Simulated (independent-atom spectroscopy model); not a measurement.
Calculated: angle-resolved photoelectron peak ratio of a uniform film on a substrate, with effective attenuation lengths from TPP-2M inelastic mean free paths (nominal band gaps) corrected for elastic scattering by the single-scattering albedo, Dirac-Hartree-Slater cross sections, magic-angle geometry in the dipole approximation. Angles are from the surface normal. Film WS₂ (7.45 g/cm³) on InP (4.81 g/cm³), photon energy 9251.7 eV, peaks W 3p3/2 (film) and In 2p3/2 (substrate).

Attenuation lengths: 7.97 nm for the film peak in the film, 6.48 nm for the substrate peak in the film and 8.48 nm in the substrate.

Question: The model is R = R∞·[1 − exp(−d/(L_f cos θ))]/exp(−d/(L_s cos θ)), with L_f and L_s the lengths of the film and substrate peaks in the film, and R∞ = 0.6841 the ratio of the two bulk signals. How thick is the film?

```csv
emission angle (°),film/substrate ratio
0,0.0890
10,0.0905
20,0.0953
30,0.104
40,0.119
45,0.131
50,0.146
55,0.166
```

Answer: d = 0.95 nm. At normal emission 1 − exp(−d/L_f) = 0.112 and exp(−d/L_s) = 0.864, which gives R ≈ 0.0890.
